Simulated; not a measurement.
# HfSi and its competing phases

Theory: DFT PBE, scalar-relativistic, plane waves, PAW. Settings: cutoff 420 eV, Γ-centred meshes spaced at most about 0.3 Å⁻¹, and about 0.25 Å⁻¹ or finer for metals (2π included), Gaussian smearing. No spin polarisation.

Formation energies are uncorrected and refer to the elements' standard structures at the same level.

All energies are static (0 K, no zero-point motion). These runs have no spin–orbit coupling, which can matter for Hf.

The competitors are the elements and 5 reference phases of this chemical system (from databases or known types: Hf2Si, Hf3Si2, Hf5Si3, HfSi, HfSi2), relaxed at the same level; other known phases may be missing.

The candidate was reached from: WN type (Fm-3m).

```xyz
2
Lattice="0.0000 2.6775 2.6775 2.6775 0.0000 2.6775 2.6775 2.6775 0.0000" Properties=species:S:1:pos:R:3 pbc="T T T"
Hf    2.6775    2.6775    2.6775
Si    0.0000    0.0000    0.0000
```

Problem. Is it stable, and against what?

Solution. Not the lowest form: another structure of the same formula lies lower. Its formation energy is -0.562 eV/atom. The lowest competing phase at this composition is this:

```json
{"phase": "HfSi", "space group": "Pnma (No. 62)", "source": "Materials Project", "share of atoms": "1.0000", "ΔE_f (eV/atom)": "-0.813"}
```

The candidate lies 0.25 eV/atom above this phase. The candidate matches no cell in the subsets of the Crystallography Open Database and the Materials Project at hand. A phase this far over the hull is unlikely to be made. It has the rock salt type.
